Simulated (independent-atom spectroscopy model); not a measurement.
Model calculation of the refractive index n = 1 − δ + i β from Henke atomic scattering factors, independent atoms; the tables cover 30 eV to 30 keV.

The intended calculation: Nb₄IrSe₁₀, density 6.15 g/cm³, photon energy 5414.7 eV.

Q: This was typed. What does the program do?

```yaml
formula: Nb4IrSe10
density: 0.615   # g/cm3
photon_energy: 5414.7   # eV
```

A: It runs and returns δ = 3.711e-06, β = 3.601e-07. The density was typed ten times too small, and δ and β scale with it. The sound input gives δ = 3.711e-05 and β = 3.601e-06.
